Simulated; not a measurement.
CsGeI$_{3}$:
```yaml
crystal:
  lattice:
    - [4.25249, 2.45518, 3.62005]
    - [-4.25249, 2.45518, 3.62005]
    - [0.00000, -4.91036, 3.62005]
  atoms:
    - { symbol: Cs, position: [0.59721, 0.59721, 0.59721] }
    - { symbol: Ge, position: [0.12672, 0.12672, 0.12672] }
    - { symbol: I, position: [0.09035, 0.09035, 0.58338] }
    - { symbol: I, position: [0.09035, 0.58338, 0.09035] }
    - { symbol: I, position: [0.58338, 0.09035, 0.09035] }
```

Relaxed with PBE. Special points in fractions of this cell's reciprocal vectors: Γ (0.000, 0.000, 0.000); T (0.500, 0.500, 0.500); H2 (0.527, 0.473, 0.500); H0 (0.500, -0.473, 0.473); L (0.500, 0.000, 0.000); S0 (0.487, -0.487, 0.000); S2 (0.513, 0.000, 0.487); F (0.500, 0.000, 0.500).

### Question
List the band energies nearest the valence-band maximum at these points for DFT-PBE with PAW potentials.

### Answer
In eV from the valence-band maximum; about four levels below and three above (degenerate sets whole), none deeper than 8.9 eV; points with the same levels are listed once.

| k | below | above |
|---|---|---|
| Γ | -1.46 -1.34 -1.33 -1.33 | 3.09 3.57 3.89 3.89 |
| T | -0.91 -0.91 -0.91 0.00 | 1.04 1.35 1.35 |
| H2 | -0.92 -0.92 -0.91 -0.02 | 1.04 1.37 1.41 |
| L | -1.71 -1.60 -1.45 -1.04 | 1.83 4.08 4.69 |
| S0 | -1.81 -1.77 -0.93 -0.49 | 1.46 1.74 4.48 |
| F | -1.83 -1.82 -1.77 -0.93 -0.49 | 1.45 1.73 4.48 |

Space group R3m. The first step of the workflow began from a Materials Project structure, measured or hypothetical; the Crystallography Open Database files this formula in space group No. 160, but the cells were not matched. Whether it is the stable phase at ambient conditions was not checked. The PBE relaxation kept the symmetry of its start; whether a distortion lowers the energy is not shown. Spin–orbit coupling is left out wherever it is not named.

Potentials: the later of the program's two PAW sets.
